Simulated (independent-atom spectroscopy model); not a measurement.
## X-ray reflectivity of Nb₂O₅ / Co / MgO

Calculated: specular X-ray reflectivity by Parratt recursion with Névot-Croce roughness and Henke factors; no beam divergence or background; θ is the grazing angle of incidence, not 2θ. Photon energy 10000 eV; layers from the top.

```
layer  density (g/cm³)  thickness (nm)  roughness of its top (nm)
Nb₂O₅             4.06            1.85                       0.58
   Co             8.54            14.1                       0.15
  MgO             3.58       substrate                       0.71
```

(θ (°), log₁₀ R): (0.100, -0.02), (0.150, -0.03), (0.200, -0.05), (0.250, -0.09), (0.300, -0.19), (0.350, -0.56), (0.400, -1.68), (0.450, -1.47), (0.500, -1.63), (0.550, -2.41), (0.600, -2.93), (0.650, -2.47), (0.700, -2.60), (0.750, -3.21), (0.800, -4.99), (0.850, -3.66), (0.900, -3.47), (0.950, -3.64), (1.000, -4.09), (1.050, -5.31), (1.100, -4.64), (1.150, -4.09), (1.200, -4.01), (1.250, -4.24), (1.300, -4.65), (1.350, -4.50), (1.400, -4.24), (1.450, -4.23), (1.500, -4.41), (1.550, -4.59), (1.600, -4.53), (1.650, -4.45), (1.700, -4.51), (1.750, -4.65), (1.800, -4.75), (1.850, -4.75), (1.900, -4.75), (1.950, -4.82), (2.000, -4.93), (2.050, -5.01), (2.100, -5.04), (2.150, -5.08), (2.200, -5.15), (2.250, -5.23), (2.300, -5.29), (2.350, -5.33), (2.400, -5.38), (2.450, -5.43), (2.500, -5.49), (2.550, -5.54), (2.600, -5.58), (2.650, -5.62), (2.700, -5.66), (2.750, -5.71), (2.800, -5.75), (2.850, -5.78), (2.900, -5.82), (2.950, -5.86), (3.000, -5.90), (3.050, -5.93)

The reflectivity stays below one half from 0.35° on. Away from its ends the grid shows 6 minima deeper than 0.02 in log₁₀ R, and log₁₀ R is -5.9 at 3.05°.
